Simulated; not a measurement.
A starting guess for Bi₂Mo:

```yaml
crystal:
  lattice:
    - [5.46230, 1.99200, 0.00000]
    - [-5.46230, 1.99200, 0.00000]
    - [-4.49710, 0.00000, 7.95670]
  atoms:
    - { symbol: Mo, position: [0.15728, 0.84272, 0.19669] }
    - { symbol: Mo, position: [0.84272, 0.15728, 0.80331] }
    - { symbol: Bi, position: [0.85938, 0.14062, 0.47134] }
    - { symbol: Bi, position: [0.14062, 0.85938, 0.52866] }
    - { symbol: Bi, position: [0.59492, 0.40508, 0.89467] }
    - { symbol: Bi, position: [0.40508, 0.59492, 0.10533] }
```

Problem. What pressure and largest force component does plane-wave PAW PBE find here?

Solution. -9.9 GPa and 2.03 eV/Å.

Problem. Cell and atoms are relaxed under the start's symmetry. What changes?

Solution. The volume shrinks by 14.4 % and the energy changes by -248 meV/atom; space group C2/m. Structure at the end of this first relaxation, on a coarse k-mesh:
```yaml
crystal:
  lattice:
    - [5.41877, 1.86753, 0.08073]
    - [-5.41877, 1.86753, -0.08073]
    - [-4.34366, 0.00000, 7.25737]
  atoms:
    - { symbol: Mo, position: [0.13783, 0.86217, 0.18297] }
    - { symbol: Mo, position: [0.86217, 0.13783, 0.81703] }
    - { symbol: Bi, position: [0.84056, 0.15944, 0.44684] }
    - { symbol: Bi, position: [0.15944, 0.84056, 0.55316] }
    - { symbol: Bi, position: [0.59454, 0.40546, 0.88627] }
    - { symbol: Bi, position: [0.40546, 0.59454, 0.11373] }
```

This is a hypothetical compound, made by putting Mo and Bi on the sites of the NbAs₂ structure type; neither database checked (COD, Materials Project) lists it. The PBE relaxation kept the symmetry of its start; its stability against distortions is not shown here. No spin polarisation was allowed. Its formation energy is positive at this level, so it is unstable against decomposition into the elements. Scalar-relativistic: spin–orbit coupling is off unless named, which matters more the heavier the elements.

Potentials: the earlier of the program's two PAW sets.
